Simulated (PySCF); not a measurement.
# C2H6BNO (SMILES NB1CCO1): properties at several levels of theory

**Molecular properties.** Highest occupied level: -9.01 eV (M06-2X/def2-TZVP, PySCF) [1]. Highest occupied level: -6.06 eV (PBE/def2-TZVP, PySCF) [2]. Highest occupied level: -6.06 eV (PBE/def2-TZVP, PySCF) [1]. Highest occupied level: -9.96 eV (ωB97X/def2-TZVP, PySCF) [2]. Orbital gap: 10.47 eV (M06-2X/def2-TZVP, PySCF) [1]. Orbital gap: 6.27 eV (PBE/def2-TZVP, PySCF) [1]. Orbital gap: 6.28 eV (PBE/def2-TZVP, PySCF) [2]. Orbital gap: 12.91 eV (ωB97X/def2-TZVP, PySCF) [2].

[1] gas phase, geometry B3LYP-D3(BJ)/def2-SVP. [2] gas phase, geometry PBE0-D3(BJ)/def2-SVP.

Each value carries the errors of the level beside it; levels differ from row to row.
